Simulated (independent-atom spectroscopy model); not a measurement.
Peak areas are calculated for a homogeneous solid (computed cross sections, dipole angular factors, TPP-2M paths, tabulated binding energies of the elements, no chemical shifts). The TPP-2M gap parameter is set to 0, which shortens the paths if the solid is an insulator. Listed are full shells bound by more than 14 eV, with kinetic energy above 150 eV and area above 1 % of the strongest (a doublet is listed only if both partners pass the cuts on binding and kinetic energy, and then whole if its stronger partner passes 1 %); Auger lines and the 2s levels of N, O and F are left out, and shallow levels are bands in real solids. Conditions: photon energy 1486.7 eV, 90° between source and analyser; density 7.907 g/cm³.

Question: Which composition gives this spectrum?

| binding energy (eV) | relative intensity |
| --- | --- |
| 20.1 | 2.3 |
| 21.6 | 1.2 |
| 38.9 | 1.4 |
| 50.9 | 17.1 |
| 55.7 | 8.8 |
| 87.1 | 8.5 |
| 134.2 | 11.7 |
| 136.0 | 8.1 |
| 270.0 | 17.5 |
| 280.3 | 8.9 |
| 335.2 | 100.0 |
| 340.5 | 69.0 |
| 358.7 | 7.6 |
| 532.0 | 41.4 |
| 532.3 | 77.4 |
| 559.9 | 37.8 |
| 671.6 | 27.6 |

In this model the signal per atom, relative to the largest, is 0.526 for the peak at 270.0, 1.00 for the peak at 335.2, 0.311 for the peak at 532.0.

A. Sr₄PdO₆
B. SrPd₃O₄
C. Sr₂PdO₃
D. SrPdO₃

Answer: B. Assignments: 20.1 Sr 4p3/2, 21.6 Sr 4p1/2, 38.9 Sr 4s, 50.9 Pd 4p3/2, 55.7 Pd 4p1/2, 87.1 Pd 4s, 134.2 Sr 3d5/2, 136.0 Sr 3d3/2, 270.0 Sr 3p3/2, 280.3 Sr 3p1/2, 335.2 Pd 3d5/2, 340.5 Pd 3d3/2, 358.7 Sr 3s, 532.0 O 1s, 532.3 Pd 3p3/2, 559.9 Pd 3p1/2, 671.6 Pd 3s. Intensity over signal per atom gives Sr 17.5/0.526 ≈ 33, Pd 100.0/1.00 ≈ 100, O 41.4/0.311 ≈ 130, in the ratio 1 : 3 : 4.
